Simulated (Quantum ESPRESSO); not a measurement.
Field gradients of LiAlH4 from PBE PAW (JTH datasets; density from pw.x of a modified build of Quantum ESPRESSO, gradients reconstructed from it by a script). The input of pw.x:

```
&CONTROL
  calculation = 'scf'
  prefix = 'x'
  pseudo_dir = './pseudo'
  outdir = './out'
  tprnfor = .true.
/
&SYSTEM
  ibrav = 0
  nat = 12
  ntyp = 3
  ecutwfc = 60
  ecutrho = 240
  occupations = 'fixed'
  nbnd = 14
/
&ELECTRONS
  conv_thr = 1e-11
/
ATOMIC_SPECIES
Li 6.940 Li.GGA_PBE-JTH.UPF
Al 26.982 Al.GGA_PBE-JTH.UPF
H 1.008 H.GGA_PBE-JTH.UPF
CELL_PARAMETERS angstrom
   -2.287880000000     2.287880000000     5.109060000000
    2.287880000000    -2.287880000000     5.109060000000
    2.287880000000     2.287880000000    -5.109060000000
ATOMIC_POSITIONS crystal
Li     0.250000000000     0.750000000000     0.500000000000
Li     0.500000000000     0.500000000000     0.000000000000
Al     0.750000000000     0.250000000000     0.500000000000
Al     0.000000000000     0.000000000000     0.000000000000
H      0.580440000000     0.507650000000     0.420030000000
H      0.257650000000     0.337620000000     0.427210000000
H      0.087620000000     0.160410000000     0.579970000000
H      0.910410000000     0.830440000000     0.572790000000
H      0.169560000000     0.742350000000     0.079970000000
H      0.492350000000     0.912380000000     0.072790000000
H      0.662380000000     0.089590000000     0.920030000000
H      0.839590000000     0.419560000000     0.927210000000
K_POINTS automatic
7 7 7 0 0 0
```
The geometry is a computed Materials Project entry, not a measured one. It is LiAlH4 in I4₁/a; whether this form has been observed was not checked. Stability against distortions was not tested.

Vzz is the sum of three terms, each taken along its main axis: the smooth valence density, the ions (nucleus and frozen core) with the augmentation charges of all other spheres, and the all-electron minus smooth density in the atom's own sphere. The split hangs on the datasets.  Cores are frozen. Against all-electron runs on small test molecules, this scheme's |Vzz| missed by −7 % on Al, −3 to +1 % on H.

```tsv
site	smooth valence density	ions and other spheres	own sphere	Vzz (a.u.)
Al (atoms 3, 4)	0.031	-0.011	…	…
H (atoms 5, 6, 7, 8, 9, 10, …)	-0.087	0.173	…	…
```

Q: Complete the blanks.

A: 
- Al (atoms 3, 4), own sphere: 0.128
- Al (atoms 3, 4), Vzz (a.u.): 0.148
- H (atoms 5, 6, 7, 8, 9, 10, …), own sphere: 0.000
- H (atoms 5, 6, 7, 8, 9, 10, …), Vzz (a.u.): 0.086
